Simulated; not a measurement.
Values for one crystal, relaxed and computed with an electronic-structure code at the HSE06 level (PAW); other levels are named.

- Volume per atom: 15.13 Å³
- Band gap: 7.40 eV (direct)
- Pressure derivative B′: 2.6
- Conduction-band minimum: at Γ
- Valence-band maximum: at Γ
- Bulk modulus (Birch–Murnaghan fit): 15.2 GPa

**Question.** Which compound is it?
(A) CaO, P6_3/mmc (Ca on 2d, O on 2c)
(B) SrO, rock salt
(C) SiO2, P4_12_12 (Si on 4a, O on 8b)
(D) ZnO, NiAs type

**Answer.** C, SiO2, P4_12_12 (Si on 4a, O on 8b)

Symmetry was held in the HSE06 relaxation. The hybrid was solved on a coarse mesh, the path and, where they were found, the r²SCAN edge points; its band edges are the extreme levels among these.

Potentials: the later of the program's two PAW sets.
